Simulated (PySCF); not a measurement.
Data sheet of NbO (SMILES [O]=[Nb], multiplicity 4)

**Molecular properties.** Dipole moment: 3.66 D (B3LYP/def2-TZVPD, PySCF) [1]. Dipole moment: 3.93 D (CAM-B3LYP/def2-TZVPD, PySCF) [2]. Dipole moment: 3.32 D (PBE/def2-TZVPD, PySCF) [1]. Dipole moment: 3.75 D (r2SCAN/def2-TZVPD, PySCF) [2]. Dipole moment: 3.73 D (ωB97X/def2-TZVPD, PySCF) [1]. Mean static polarisability: 77.7 bohr³ (B3LYP/def2-TZVPD, PySCF) [1]. Mean static polarisability: 83.1 bohr³ (CAM-B3LYP/def2-TZVPD, PySCF) [2]. Mean static polarisability: 77.7 bohr³ (PBE/def2-TZVPD, PySCF) [1]. Mean static polarisability: 76.4 bohr³ (r2SCAN/def2-TZVPD, PySCF) [2]. Mean static polarisability: 95.6 bohr³ (ωB97X/def2-TZVPD, PySCF) [1].

[1] gas phase, geometry PBE0-D3(BJ)/def2-TZVPD. [2] gas phase, geometry B3LYP-D3(BJ)/def2-TZVPD.

Each value carries the errors of the level beside it; levels differ from row to row.
